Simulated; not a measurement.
**How far is this Al5Ni from the hull?**

Theory: DFT PBE, scalar-relativistic, plane waves, PAW. Settings: cutoff 420 eV, Γ-centred meshes spaced at most about 0.3 Å⁻¹, and about 0.25 Å⁻¹ or finer for metals (2π included), Gaussian smearing. No spin polarisation.

Formation energies are uncorrected and refer to the elements' standard structures at the same level.

All energies are static (0 K, no zero-point motion).

The competitors are the elements and 7 reference phases of this chemical system (from databases or known types: Al3Ni, Al3Ni2, Al3Ni5, Al4Ni3, AlNi, AlNi2, AlNi3), relaxed at the same level; other known phases may be missing.

The candidate was reached from: Al and Ni ordered on bcc sites.

```cif
data_structure
_symmetry_space_group_name_H-M 'Cmmm'
_symmetry_Int_Tables_number 65
_cell_length_a 3.8992
_cell_length_b 11.8092
_cell_length_c 3.9048
_cell_angle_alpha 90.000
_cell_angle_beta 90.000
_cell_angle_gamma 90.000
_cell_volume 179.80
loop_
_atom_site_label
_atom_site_type_symbol
_atom_site_symmetry_multiplicity
_atom_site_Wyckoff_symbol
_atom_site_fract_x
_atom_site_fract_y
_atom_site_fract_z
_atom_site_occupancy
Al1 Al 4 i 0.50000 0.66039 0.00000 1
Al2 Al 4 j 0.00000 0.65774 0.50000 1
Al3 Al 2 b 0.50000 0.00000 0.00000 1
Ni1 Ni 2 d 0.00000 0.00000 0.50000 1
```

The lowest competing mixture at this composition:

```csv
phase,space group,source,share of atoms,ΔE_f (eV/atom)
Al,-,element,0.3333,0.000
Al3Ni,Pnma (No. 62),Materials Project,0.6667,-0.406
```

Problem. What are the hull's energy here, the candidate's formation energy and its margin?

Solution. The hull lies at -0.271 eV/atom, the weighted sum of the last column. The candidate has -0.142 eV/atom, which is 129 meV/atom above it. The candidate matches no cell in the subsets of the Crystallography Open Database and the Materials Project at hand. It is metastable at best. Whether it is a true minimum wasn't tested by phonons.
